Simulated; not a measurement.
## Data sheet: Mn (DFT)

Mn:
```xyz
2
Lattice="2.8036 0.0000 0.0000 0.0000 2.8036 0.0000 0.0000 0.0000 3.7074" Properties=species:S:1:pos:R:3 pbc="T T T"
Mn     0.0000     0.0000     0.0000
Mn     1.4018     1.4018     1.8537
```
Starting moments (μB, in the order of the atoms Mn Mn): 3.9 -3.9.

Space group I4/mmm (No. 139), body-centred tetragonal; conventional cell a = b = 2.804 Å, c = 3.707 Å, α = β = γ = 90.00°.

Method: the unnamed program at the r²SCAN level (PAW). Geometry: relaxed at this level of theory. Other levels are named where they apply.

### Cell and energy

```json
{
 "volume_per_atom": "14.57 Å³",
 "density": "6.26 g/cm³"
}
```

### Electronic structure

```json
{
  "electronic_character": "metallic (no gap)",
  "Density of states at the Fermi level": "0.79 states/eV per atom (mean over ±0.08 eV)"
}
```

### Magnetism

```json
{
  "magnetic_order": "antiferromagnetic",
  "net_moment": "0.00 μB per atom"
}
```

The cell was built by putting Mn on the sites of the fcc structure (that of γ-Mn); with antiferromagnetic order in alternating (001) layers it relaxed to a tetragonal shape. It is not the phase usual at ambient conditions (space group No. 217). The cell keeps a stress of up to 0.2 GPa. Symmetry was held in the r²SCAN relaxation, as lowered by the spin order; whether a distortion lowers the energy is not shown. Magnetic state: antiferromagnetic, chosen from 3 collinear starts compared on coarse meshes (ties went to the first, and starts can fall back to one state), not a proven ground state. Other orbital occupations within this spin state were not tried. For itinerant 3d metals, meta-GGAs of the SCAN family and hybrids are commonly reported to give too large moments. Point labels and valley counts follow the cell and symmetry of the run, lower than the named group. Axis ratios of metals converge slowly with the k-mesh, so a and c are less sure than the volume.

Potentials: the later of the program's two PAW sets.
